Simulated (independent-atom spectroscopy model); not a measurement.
## X-ray reflectivity of La₂O₃ / Nb / Si

Calculated: specular X-ray reflectivity by Parratt recursion with Névot-Croce roughness and Henke factors; no beam divergence or background; θ is the grazing angle of incidence, not 2θ. Photon energy 8047.8 eV; layers from the top.

```
layer  density (g/cm³)  thickness (nm)  roughness of its top (nm)
La₂O₃                6            36.5                       0.99
   Nb             8.54            2.05                       0.18
   Si             2.33       substrate                       0.51
```

(θ (°), log₁₀ R): (0.080, -0.03), (0.110, -0.05), (0.140, -0.06), (0.170, -0.08), (0.200, -0.10), (0.230, -0.13), (0.260, -0.17), (0.290, -0.25), (0.320, -0.43), (0.350, -0.76), (0.380, -1.12), (0.410, -1.28), (0.440, -1.44), (0.470, -2.01), (0.500, -1.63), (0.530, -1.98), (0.560, -2.66), (0.590, -1.96), (0.620, -2.19), (0.650, -3.96), (0.680, -2.35), (0.710, -2.29), (0.740, -3.23), (0.770, -2.97), (0.800, -2.48), (0.830, -2.80), (0.860, -3.93), (0.890, -2.85), (0.920, -2.76), (0.950, -3.33), (0.980, -3.48), (1.010, -2.97), (1.040, -3.09), (1.070, -3.68), (1.100, -3.42), (1.130, -3.18), (1.160, -3.41), (1.190, -3.82), (1.220, -3.51), (1.250, -3.43)

The reflectivity stays below one half from 0.32° on. Away from its ends the grid shows 8 minima deeper than 0.02 in log₁₀ R, and log₁₀ R is -3.4 at 1.25°. Above the critical angle this step would barely resolve the fastest fringes.
